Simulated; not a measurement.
BAs in space group Pnma (No. 62; B on 4c, As on 4c) at seven volumes, DFT-PBE+D3(BJ) with PAW potentials, shape and atoms relaxed at each. One row is withheld.

```csv
V (Å³/atom),P (GPa),gap on the k-mesh (eV)
14.427,10.58,0.51
14.903,7.17,0.46
15.378,3.39,0.46
15.854,0.00,0.46
16.330,?,?
16.805,-5.50,0.49
17.281,-7.67,0.51
```

Fit the shown pressures and predict the withheld one.

P = (3/2)B₀(x^(7/2) − x^(5/2))[1 + (3/4)(B′ − 4)(x − 1)] with x = (V₀/V)^(2/3). Least squares on the six rows gives V₀ = 15.880 Å³/atom, B₀ = 101 GPa, B′ = 2.18. At V = 16.330, x = 0.9815 and P = -2.74 GPa. The run itself gave -2.95 GPa. The last step of compression raises the pressure less than the step before it: the cell softens there as its shape and atoms shift. One smooth equation of state doesn't follow this, so the low B′ is a product of the fitted range and not a reliable value near V₀.

Do the same for the gap.

A parabola in y = ln(V/V₀) gives E_g = 0.46 + (0.1)y + (6)y² eV; at y = 0.0279 that is 0.47 eV. The run gave 0.47 eV.

The start of the workflow was typed in or built on a structure type; neither database checked (COD, Materials Project) lists it. It is not the phase usual at ambient conditions (space group No. 216). The PBE+D3(BJ) relaxation kept the symmetry of its start; its stability against distortions is not shown here. The volume moved by 25 % from the start of the relaxation. Its formation energy is positive at this level, so the cell may be metastable or incomplete. Scalar-relativistic: spin–orbit coupling is off unless named, which matters more the heavier the elements.

Potentials: the later of the program's two PAW sets.
